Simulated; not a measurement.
Problem. SrFeO3 (cubic perovskite, space group No. 221) is relaxed with HSE06 (plane waves, PAW). What lattice parameters of the conventional cell result?

Solution. a = 3.834 Å.

Problem. Is it a metal or does it have a gap at this level?

Solution. No gap at this level.

Space group Pm-3m (cubic perovskite). The workflow started from a Materials Project entry (that database holds measured and hypothetical structures alike); the Crystallography Open Database copy checked does not list it. Its standing as an ambient phase is unchecked. The HSE06 relaxation kept the symmetry of its start; its stability against distortions is not shown here. The final state is ferromagnetic, chosen from 4 collinear starts compared on coarse meshes with r²SCAN (ties went to the first, and starts can fall back to one state), not a proven ground state. Other orbital occupations within this spin state were not tried. The hybrid run found no gap, on a coarse k-mesh. Scalar-relativistic: spin–orbit coupling is off unless named, which matters more the heavier the elements.

Potentials: the later of the program's two PAW sets.
